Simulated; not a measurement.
**Two states of FeBrO**

```yaml
crystal:
  lattice:
    - [3.47404, 3.47404, 0.00000]
    - [0.00000, 3.47404, 7.97185]
    - [3.47404, 0.00000, 7.97185]
  atoms:
    - { symbol: Br, position: [0.42550, 0.82450, 0.82450] }
    - { symbol: Br, position: [0.92550, 0.32450, 0.32450] }
    - { symbol: Br, position: [0.07450, 0.67550, 0.67550] }
    - { symbol: Br, position: [0.57450, 0.17550, 0.17550] }
    - { symbol: Fe, position: [0.14700, 0.10300, 0.10300] }
    - { symbol: Fe, position: [0.64700, 0.60300, 0.60300] }
    - { symbol: Fe, position: [0.35300, 0.39700, 0.39700] }
    - { symbol: Fe, position: [0.85300, 0.89700, 0.89700] }
    - { symbol: O, position: [0.00000, 0.25000, 0.75000] }
    - { symbol: O, position: [0.50000, 0.75000, 0.25000] }
    - { symbol: O, position: [0.00000, 0.75000, 0.25000] }
    - { symbol: O, position: [0.50000, 0.25000, 0.75000] }
```

Single point with PBE, with U_eff = 5.68 eV on Fe d (all-electron-ortho-atomic projectors). Cutoff 420 eV, PAW datasets, 4×4×4 Γ-centred k mesh, gaussian filling (width 0.0748 eV).

State A: Fe5 up, Fe6 up, Fe7 down, Fe8 down, O9 up, O10 up, O11 up, O12 up (collinear spin). State B: Fe5 up, Fe6 up, Fe7 up, Fe8 up, O9 down, O10 down, O11 down, O12 down (collinear spin).

**Question.** Compare the two self-consistent states.

**Answer.** State A is lower by 2.0 meV an atom at zero smearing. So small a gap isn't resolved on this mesh where a state is a metal.

```
state  free energy (meV/atom)  largest moment in a small sphere (μB)  net moment (μB/cell)  gap on mesh (eV)  pressure (GPa)  largest force (eV/Å)
    A                     0.0                                   3.60                  2.00             metal            -0.1                  2.54
    B                     2.0                                   3.61                 12.49             metal             0.8                  2.68
```

Origin: a known structure type with other elements, at an estimated volume, so it need not be a known compound. Caveats: another magnetic order, which this cell may not hold, can open a gap; the k mesh is coarse if the cell is a metal; atoms or cell far from equilibrium.

Cost: of two timed runs behind this (inputs of 12 atoms), the shorter took 2.2 min of wall time and the longer 2.8 min, on 2 threads (processor not recorded). The program was a development build.
